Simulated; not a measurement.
ZrN$_{4}$Si$_{2}$:
```yaml
crystal:
  lattice:
    - [3.05530, 0.00000, 0.00000]
    - [-1.52765, 2.64597, 0.00000]
    - [0.00000, 0.00000, 40.00000]
  atoms:
    - { symbol: N, position: [0.33333, 0.66667, 0.41321] }
    - { symbol: Si, position: [0.66667, 0.33333, 0.42515] }
    - { symbol: N, position: [0.66667, 0.33333, 0.46891] }
    - { symbol: Zr, position: [0.00000, 0.00000, 0.50000] }
    - { symbol: N, position: [0.33333, 0.66667, 0.53109] }
    - { symbol: Si, position: [0.33333, 0.66667, 0.57485] }
    - { symbol: N, position: [0.66667, 0.33333, 0.58679] }
```
The layer is periodic in x and y and isolated along z.

Relaxed with PBE.

Task: All from DFT-PBE with PAW potentials, unless another level is named. Give the electron affinity (Kohn–Sham).

Result: 5.37 eV.

Task: And the ionisation potential (Kohn–Sham)?

Result: 6.36 eV.

Task: Predict the hole effective mass, in the valley at Γ.

Result: band 1: 1.0 mₑ; band 2: 0.33 mₑ.

Space group P-3m1 (MA2Z4 (octahedral core, outer Z over the far inner Z)-type). The layer was typed in or built on a layer type; whether it exists free-standing was not checked. The PBE relaxation kept the symmetry of its start; whether a distortion lowers the energy is not shown. The run is not spin-polarised. Scalar-relativistic: spin–orbit coupling is off unless named, which matters more the heavier the elements.

Potentials: the later of the program's two PAW sets.

Edges and masses are those of Kohn–Sham bands, whose gap is no quasiparticle gap.
